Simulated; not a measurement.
According to PBE (plane waves, PAW), LiIn in the cubic phase (Fd-3m; Li on 8a, In on 8b) relaxes to a = 6.903 Å. Its formation energy from the elements is -0.27 eV/atom, with no fitted shifts.

Electronic character: metallic (no gap).

The workflow started from a Materials Project entry (that database holds measured and hypothetical structures alike); the Crystallography Open Database files this formula in space group No. 227, but the cells were not matched. Its standing as an ambient phase is unchecked. Symmetry was held in the PBE relaxation; its stability against distortions is not shown here. The references are the lowest solids computed at this level, not always the standard phases. Scalar-relativistic: spin–orbit coupling is off unless named, which matters more the heavier the elements.

Potentials: the later of the program's two PAW sets.
